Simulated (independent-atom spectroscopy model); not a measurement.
Simulated ion backscattering from a thin film (Rutherford cross sections with L'Ecuyer screening, mean atomic weights, no energy loss or resonances); ideal resolution, and atoms about as light as the ion give no peak. Conditions: 2 MeV ⁷Li ions, scattering angle 160°.

Task: Every element of the compound shows at least one peak. Which elements are present, and in what ratio?

```
energy (keV)  relative intensity
         321                 6.0
        1181                19.6
        1465               100.0
```

In this model the signal per atom, relative to the largest, is 0.0302 for the peak at 321, 0.392 for the peak at 1181, 1.00 for the peak at 1465.

Result: Sr₂CrO₄. Assignments: 321 O, 1181 Cr, 1465 Sr. Intensity over signal per atom gives O 6.0/0.0302 ≈ 200, Cr 19.6/0.392 ≈ 50, Sr 100.0/1.00 ≈ 100, in the ratio 4 : 1 : 2.
